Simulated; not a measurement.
**How far is this Te₃As₄ from the hull?**

The calculation used DFT PBE, scalar-relativistic, plane waves, PAW. Settings: cutoff 420 eV, Γ-centred meshes spaced at most about 0.3 Å⁻¹, and about 0.25 Å⁻¹ or finer for metals (2π included), Gaussian smearing. No spin polarisation.

Formation energies are uncorrected and refer to the elements' standard structures at the same level.

These are static total energies at zero pressure. Weakly bound directions are ill-defined at this level, which has no dispersion term (Te3As2 C2/m). These runs have no spin–orbit coupling, which can matter for Te. The reference forms of As and Te are held partly by dispersion forces, which this level lacks.

The competitors are the elements and 1 reference phase of this chemical system (from databases or known types: Te3As2), relaxed at the same level; other known phases may be missing.

The candidate was reached from: Sn3As4 type (P-43m).

Space group P-43m (No. 215). a = 5.813 Å, b = 5.813 Å, c = 5.813 Å, α = 90.00°, β = 90.00°, γ = 90.00°
```csv
atom,site,symmetry,x,y,z
Te,3d,-42.m,0.0000,0.0000,0.5000
As,4e,.3m,0.3317,0.6683,0.3317
```

Question: Into what would it decompose?

Answer: Its formation energy is 0.242 eV/atom. The lowest competing mixture at this composition is this:

```csv
phase,space group,source,share of atoms,ΔE_f (eV/atom)
As,-,element,0.2857,-0.0005
Te3As2,C2/m (No. 12),COD,0.7143,-0.016
```

The lowest database cell of As (-0.0005) lies slightly below the reference, hence the non-zero entry.

The mixture lies at -0.012 eV/atom, and the candidate lies 0.25 eV/atom above it. The candidate matches no cell in the subsets of the Crystallography Open Database and the Materials Project at hand. A phase this far over the hull is unlikely to be made.
